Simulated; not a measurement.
A run. Input:

Input:
```yaml
crystal:
  lattice:
    - [3.1562325515, 0.0, 0.0]
    - [0.0, 3.1562325515, 0.0]
    - [0.0, 0.0, 4.4562388788]
  atoms:
    - { symbol: Si, position: [0.0, 0.0, 0.0] }
    - { symbol: C, position: [0.5, 0.0, 0.2362812884] }
    - { symbol: Ge, position: [0.5, 0.5, 0.5] }
    - { symbol: C, position: [0.0, 0.5, 0.7637187116] }
kpoints:
  mp_grid: { grid: [9, 9, 6] }
hamiltonian:
  xc: r2scan
  pseudopotentials: { paw: { folder: ./paw }, kind: paw }
scf:
  occupations: { method: gaussian, width: 0.01 }
relax:
  f_tol: 0.002
  max_steps: 60
  cell: { stress_tol: 0.03 }
output: { eigenvalues: true }
```

Output (shortened):

```
Pseudopotential: Si, paw, valence charge 4
Pseudopotential: C, paw, valence charge 4
Pseudopotential: Ge, paw, valence charge 14
Functional definition: r2SCAN
Crystal: 4 atoms, lattice volume = 44.392 Å³
Basis set: ecut = 500 eV, 1125 PW (Γ), exchange–correlation on 96×96×144 points (64 copies of the dense FFT grid, shifted against one another)
Bands: 17, of which v1, the nominal top of the filled ones, is band 13 counted from 1 (12 counted from 0)
Symmetry: 8 space group operations
Space group: P-4m2 (ITA 115), of the structure as read, at distance tolerance 3.5e-5 Å
k-points: 60 of 486 (time reversal used)
SCF iter   1: F=—  HF=-5446.957233 eV  |F-HF|=—  |Δ(HF+E_count)|=         —  Δρ=1.21e-1  dr2=7.77e0  dr2_τ=8.69e-1  ethr=3.10e-3  ⟨swp⟩=5.9  Hψ=5658  notcnv=0
preconditioner: auto → none
SCF iter   2: F=—  HF=-5445.113756 eV  |F-HF|=—  |Δ(HF+E_count)|=    1.84e0  Δρ=4.24e-2  dr2=4.58e-1  dr2_τ=1.84e-1  ethr=3.10e-3  ⟨swp⟩=3.2  Hψ=2468  notcnv=0
SCF iter   3: F=—  HF=-5445.130546 eV  |F-HF|=—  |Δ(HF+E_count)|=   1.68e-2  Δρ=1.92e-2  dr2=8.74e-2  dr2_τ=2.83e-3  ethr=1.76e-3  ⟨swp⟩=2.4  Hψ=1883  notcnv=0
SCF iter   4: F=—  HF=-5445.154369 eV  |F-HF|=—  |Δ(HF+E_count)|=   2.38e-2  Δρ=6.13e-3  dr2=2.10e-2  dr2_τ=1.84e-4  ethr=3.36e-4  ⟨swp⟩=2.5  Hψ=2051  notcnv=0
SCF iter   5: F=—  HF=-5445.147018 eV  |F-HF|=—  |Δ(HF+E_count)|=   7.35e-3  Δρ=9.06e-4  dr2=2.71e-4  dr2_τ=5.37e-6  ethr=8.09e-5  ⟨swp⟩=2.7  Hψ=2137  notcnv=0
SCF iter   6: F=—  HF=-5445.146971 eV  |F-HF|=—  |Δ(HF+E_count)|=   4.70e-5  Δρ=2.53e-4  dr2=1.27e-5  dr2_τ=5.25e-7  ethr=1.04e-6  ⟨swp⟩=2.0  Hψ=2095  notcnv=0
SCF iter   7: F=—  HF=-5445.146984 eV  |F-HF|=—  |Δ(HF+E_count)|=   1.26e-5  Δρ=5.50e-5  dr2=1.28e-6  dr2_τ=1.67e-8  ethr=4.89e-8  ⟨swp⟩=2.0  Hψ=1508  notcnv=0
SCF iter   8: F=-5445.146984 eV  HF=-5445.146984 eV  |F-HF|=6.98e-9  |Δ(HF+E_count)|=   1.05e-7  Δρ=7.78e-6  dr2=1.09e-8  dr2_τ=3.73e-10  ethr=3.85e-10  ⟨swp⟩=3.7  Hψ=4227  notcnv=0
SCF 1 converged in 8 iterations: F = -5445.146984 eV  dr2 = 1.09e-8
relax step   1: F+E_penalty+E_count = -5445.14698387 eV  Δ(F+E_penalty+E_count) = +0.000e0 eV  max|allowed force component| = 1.160e-4 eV/Å  Δτ_max = 0.0000 Å  P = +0.000 GPa  Ω = 44.392 Å³  (8 SCF iters, dr2 threshold 1.00e-7 eV, accepted)
Crystal: 4 atoms, lattice volume = 44.392 Å³
iter 1 solved again at ethr=2.44e-7 eV; its pass at ethr=3.10e-3 eV (dr2=6.34e-5 eV) is discarded
SCF iter   1: F=—  HF=-5445.146983 eV  |F-HF|=—  |Δ(HF+E_count)|=         —  Δρ=7.55e-6  dr2=1.16e-8  dr2_τ=3.73e-10  ethr=2.44e-7  ⟨swp⟩=3.0  Hψ=8442  notcnv=0
preconditioner: auto → none
SCF iter   2: F=—  HF=-5445.146984 eV  |F-HF|=—  |Δ(HF+E_count)|=   7.03e-7  Δρ=4.25e-6  dr2=3.36e-9  dr2_τ=1.57e-10  ethr=4.45e-11  ⟨swp⟩=3.5  Hψ=2260  notcnv=0
SCF iter   3: F=—  HF=-5445.146984 eV  |F-HF|=—  |Δ(HF+E_count)|=   2.53e-9  Δρ=1.90e-6  dr2=6.07e-10  dr2_τ=5.04e-11  ethr=1.29e-11  ⟨swp⟩=2.1  Hψ=1431  notcnv=0
SCF iter   4: F=—  HF=-5445.146984 eV  |F-HF|=—  |Δ(HF+E_count)|=  9.36e-10  Δρ=3.09e-7  dr2=3.38e-11  dr2_τ=2.17e-12  ethr=2.34e-12  ⟨swp⟩=2.2  Hψ=1565  notcnv=0
SCF iter   5: F=-5445.146984 eV  HF=-5445.146984 eV  |F-HF|=8.19e-12  |Δ(HF+E_count)|=  1.36e-11  Δρ=1.30e-7  dr2=9.16e-12  dr2_τ=2.22e-13  ethr=1.00e-12  ⟨swp⟩=6.1  Hψ=4723  notcnv=0
SCF 2 converged in 5 iterations: F = -5445.146984 eV  dr2 = 9.16e-12
relax step   2: F+E_penalty+E_count = -5445.14698387 eV  Δ(F+E_penalty+E_count) = -2.761e-9 eV  max|allowed force component| = 4.545e-5 eV/Å  Δτ_max = 0.0000 Å  P = +0.000 GPa  Ω = 44.392 Å³  stress off target by 7.54e-3 GPa  SCF on the basis re-selected at …
basis re-selected at this cell: Δ(F+E_penalty+E_count) = -2.761e-9 eV, ΔP = +0.000 GPa vs the last step
the relaxation is at rest under the 8 symmetry operations that the run kept from its start: a minimum is not shown …
SCF converged after 5 iterations
Stability not checked: this state was not tested for a lower state beside it, because too few of the mixer's solves of this state at the end of the SCF gave a …
Free energy (F): -5445.146984 eV
Harris-Foulkes:  -5445.146984 eV  (|F-HF|=8.19e-12)
Internal energy: -5445.146984 eV  (E = F + TS)
E sigma→0 (E₀):  -5445.146984 eV
Fermi energy:    11.327893 eV
--- Per-component energies (eV) ---
  E_band       = -79.183731
  E_kinetic    = 313.717834
  E_local      = -2404.534189  (includes V_loc(G=0)·N_el)
  E_nonlocal   = 288.558186
  E_hartree    = 1143.400697
  E_xc         = -213.838705
  E_vxc        = -249.837627  (∫ρ·V_xc dr)
  E_paw        = -2751.225262  (= ΣΔE_a)
  E_vpaw       = -326.102823  (= ΣTr[D̂ρ^β])
  E_aug_tail   = 0.000012  (compensation charges beyond the density's cutoff)
  E_vtau       = 12.213539  (kinetic-family band-sum trace: ∫τ·v_τ [+ j·A + Jᵃ·Aᵃ] dr)
  E_ewald      = -1820.013814
  E_core_change = -1.211742  (= ΣΔE_core)
  E_smearing   =  0.000000  (= −TS)
  E_closure    =  0.000000  (closes the sum)
  Σ components = -5445.146984   (vs F -5445.146984, Δ=0.00e0)
  [band-id]    e_kinetic+e_local+e_nonlocal+2·e_hartree+e_vxc+e_vpaw+e_augmentation_tail+e_vtau = -79.183675   (vs E_band -79.183731, Δ=5.69e-5)
--- Forces (eV/Å), atoms counted from 1 ---
  atom   1  Si     0.00000000     0.00000000     0.00000000
  atom   2  C      0.00000000     0.00000000     0.00004545
  atom   3  Ge     0.00000000     0.00000000     0.00000000
  atom   4  C      0.00000000     0.00000000    -0.00004545
  max |Σ_I F_I| component: 1.53e-16 eV/Å
--- Stress (GPa, compression-positive) ---
       -0.003039       0.000000       0.000000
        0.000000      -0.003039       0.000000
        0.000000       0.000000       0.007542
  P = ⅓ Tr σ = 0.0005 GPa (0.005 kbar)
--- Band table (eV; the first three rows and the last of 60) ---
  k-point 0: bands = ["-14.3358", "-14.2356", "-14.2356", "-14.1970", "-14.1724", "-5.9844", "-0.8458", "1.7725", "6.7180", "6.7180", "10.0502", "10.3679", "10.3679", "12.5188", "14.4682", "15.6338", "17.5342"]
  k-point 1: bands = ["-14.3359", "-14.2359", "-14.2359", "-14.1963", "-14.1724", "-5.8010", "-1.7641", "2.8435", "6.8799", "6.8799", "9.5334", "9.9807", "9.9807", "12.6215", "14.7914", "16.1493", "17.0345"]
  k-point 2: bands = ["-14.3361", "-14.2363", "-14.2363", "-14.1948", "-14.1724", "-5.2559", "-3.1533", "4.6484", "7.3429", "7.3429", "8.2483", "9.1304", "9.1304", "13.2488", "15.5405", "15.8337", "16.9970"]
  k-point 59: bands = ["-14.2763", "-14.2755", "-14.2214", "-14.1978", "-14.1569", "-0.8297", "-0.8056", "2.1937", "2.6654", "4.7852", "4.9275", "5.9638", "6.1311", "16.0800", "16.0908", "18.3763", "19.3013"]
--- Relaxed structure (1 steps of the walk, 1 accepted, 1 SCFs on fresh bases) ---
  F+E_penalty+E_count = -5445.14698387 eV   max|allowed force component| = 4.545e-5 eV/Å   (the final SCF, on the basis selected at the relaxed cell)
  cell:  # Å, volume = 44.3922 Å³
    - [3.1562325515, 0.0, 0.0]
    - [0.0, 3.1562325515, 0.0]
    - [0.0, 0.0, 4.4562388788]
  atoms:
    - { symbol: Si, position: [0.0, 0.0, 0.0] }
    - { symbol: C, position: [0.49999999999999994, 0.0, 0.2362812884] }
    - { symbol: Ge, position: [0.49999999999999994, 0.49999999999999994, 0.5] }
    - { symbol: C, position: [0.0, 0.49999999999999994, 0.7637187116] }
```

Cost: around 24 core-seconds (rough) on shared cores.

The start of the workflow was typed in or built on a structure type; neither database checked (COD, Materials Project) lists it. Its standing as an ambient phase is unchecked. The cell was relaxed with r²SCAN under the symmetry of its start; whether a distortion lowers the energy is not shown. Spin–orbit coupling is left out wherever it is not named.

Potentials: the earlier of the program's two PAW sets. The files were generated under PBE; for other functionals the program regenerates the frozen cores, and for LDA and PBEsol the local potential too.

The program is a plane-wave DFT code.
